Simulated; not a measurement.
HfS2:
Space group P-3m1 (No. 164); a = b = 3.652 Å, c = 6.863 Å, α = β = 90.00°, γ = 120.00°

```
atom  site  symmetry       x       y       z
----  ----  --------  ------  ------  ------
Hf      1a      -3m.  0.0000  0.0000  0.0000
S       2d       3m.  0.3333  0.6667  0.2108
```

Relaxed at zero pressure with plane-wave PAW PBE.

The volume is raised by 3 % and shape and atoms relax at that volume. What pressure results, and how do the axes share the change?

0.0 GPa; a 0.0 %, b 0.0 %, c 2.9 %; the energy rises by 0 meV/atom.

The gap sampled on the k-mesh is 1.27 eV before. And after?

1.29 eV.

Give the new structure.


Space group P-3m1 (No. 164); a = 3.6530 Å, b = 3.6530 Å, c = 7.0643 Å, α = 90.00°, β = 90.00°, γ = 120.00°

```tsv
atom	site	symmetry	x	y	z
Hf	1a	-3m.	0.0000	0.0000	0.0000
S	2d	3m.	0.3333	0.6667	0.2047
```

The phase is kept; no other phase was compared at this pressure.

The cell was relaxed with PBE under the symmetry of its start. The run is not spin-polarised. The volume lies over 15 % above that of the usual cell of this phase: another minimum, or an error of the functional. A crystal of weakly bound layers computed without a dispersion correction: the cell and the soft elastic constants depend strongly on that. Spin–orbit coupling is left out wherever it is not named.

Potentials: the later of the program's two PAW sets.
